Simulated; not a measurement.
EuTiS2:
```
CELL_PARAMETERS angstrom
      3.56013     0.00000     0.00000
     -1.78006     3.08316     0.00000
      0.00000     0.00000     6.79294
ATOMIC_POSITIONS crystal
  S  0.66667 0.33333 0.78928
  Ti 0.00000 0.00000 0.00000
  S  0.33333 0.66667 0.21072
  Eu 0.00000 0.00000 0.50000
```
Starting moments (μB, in the order of the atoms S Ti S Eu): 0.0 0.2 0.0 7.2.

Relaxed with PBE+D3(BJ). Special points in fractions of this cell's reciprocal vectors: Γ (0.000, 0.000, 0.000); M (0.500, 0.000, 0.000); K (0.333, 0.333, 0.000); A (0.000, 0.000, 0.500); L (0.500, 0.000, 0.500); H (0.333, 0.333, 0.500).

Task: List the band energies nearest the Fermi level at these points for PBE+D3(BJ) in a plane-wave PAW code.

Result: In eV from the Fermi level; about four levels below and three above (degenerate sets whole), none deeper than 8.9 eV; points with the same levels are listed once.

| k | below | above |
|---|---|---|
| Γ ↑ | -0.24 -0.24 -0.21 -0.21 | 0.69 0.69 1.77 |
| M ↑ | -0.47 -0.47 -0.39 -0.37 -0.32 | 0.84 1.22 1.59 |
| K ↑ | -0.50 -0.50 -0.49 -0.43 | 0.40 0.55 0.55 |
| A ↑ | -0.61 -0.61 -0.57 -0.57 -0.38 | 0.03 0.03 0.31 |
| L ↑ | -0.47 -0.40 -0.40 -0.28 | 0.87 1.24 2.38 |
| H ↑ | -0.52 -0.50 -0.50 -0.43 | 0.32 0.32 0.65 |
| Γ ↓ | -2.79 -2.14 -2.14 -1.10 | 0.04 0.04 1.21 1.21 |
| M ↓ | -4.21 -3.70 -3.21 -1.20 | 0.48 1.08 1.35 |
| K ↓ | -5.74 -5.74 -4.17 -4.17 -3.74 | 0.48 0.78 0.78 |
| A ↓ | -3.86 -3.86 -2.58 -2.58 | 0.10 0.15 0.15 |
| L ↓ | -4.01 -3.86 -3.65 -0.56 | 0.31 1.11 1.34 |
| H ↓ | -5.00 -4.70 -4.54 -4.54 | 0.63 0.80 0.80 |

Space group P-3m1. A made-up cell: these elements were put on the sites of a structure type; neither database checked (COD, Materials Project) lists it. Whether it is the stable phase at ambient conditions was not checked. The cell was relaxed with PBE+D3(BJ) under the symmetry of its start; its stability against distortions is not shown here. Magnetic state: ferromagnetic, chosen from 4 collinear starts compared on coarse meshes (ties went to the first, and starts can fall back to one state), not a proven ground state. The 4f shell is in the valence, and the state reached may lie above the lowest one. No Hubbard U is applied. The compound may be a true metal, but semilocal functionals without U, or a wrong spin order, can also close a gap. Scalar-relativistic: spin–orbit coupling is off unless named, which matters more the heavier the elements.

Potentials: the later of the program's two PAW sets.
